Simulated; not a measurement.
How far is this TeAs₂ from the hull?

Method: DFT PBE, scalar-relativistic, plane waves, PAW. Settings: cutoff 420 eV, Γ-centred meshes spaced at most about 0.3 Å⁻¹, and about 0.25 Å⁻¹ or finer for metals (2π included), Gaussian smearing. No spin polarisation.

Formation energies are uncorrected and refer to the elements' standard structures at the same level.

All energies are static (0 K, no zero-point motion). No dispersion correction is applied, so the spacing and binding between layers, chains or molecules are poorly described (Te3As2 C2/m). Spin–orbit coupling, which can matter for Te, is left out. The reference forms of As and Te are held partly by dispersion forces, which this level lacks.

The competitors are the elements and 2 reference phases of this chemical system (from databases or known types: Te3As2, TeAs2), relaxed at the same level; other known phases may be missing.

The candidate was reached from: random cell.

```xyz
3
Lattice="5.8978 0.0000 0.0000 0.0000 5.8978 0.0000 0.0000 0.0000 2.7361" Properties=species:S:1:pos:R:3 pbc="T T T"
Te    2.9489    2.9489    0.0000
As    0.0000    2.9489    0.0000
As    2.9489    0.0000    0.0000
```

The lowest competing mixture at this composition:

| phase | space group | source | share of atoms | ΔE_f (eV/atom) |
| --- | --- | --- | --- | --- |
| As | - | element | 0.4444 | -0.0005 |
| Te3As2 | C2/m (No. 12) | COD | 0.5556 | -0.016 |

The lowest database cell of As (-0.0005) lies slightly below the reference, hence the non-zero entry.

Problem. What are the hull's energy here, the candidate's formation energy and its margin?

Solution. The hull lies at -0.009 eV/atom, the weighted sum of the last column. The candidate has 0.590 eV/atom, which is 0.60 eV/atom above it. The candidate matches no cell in the subsets of the Crystallography Open Database and the Materials Project at hand. The margin is far too high for a likely synthesis. It holds Te–Te chains (shortest 2.74 Å).
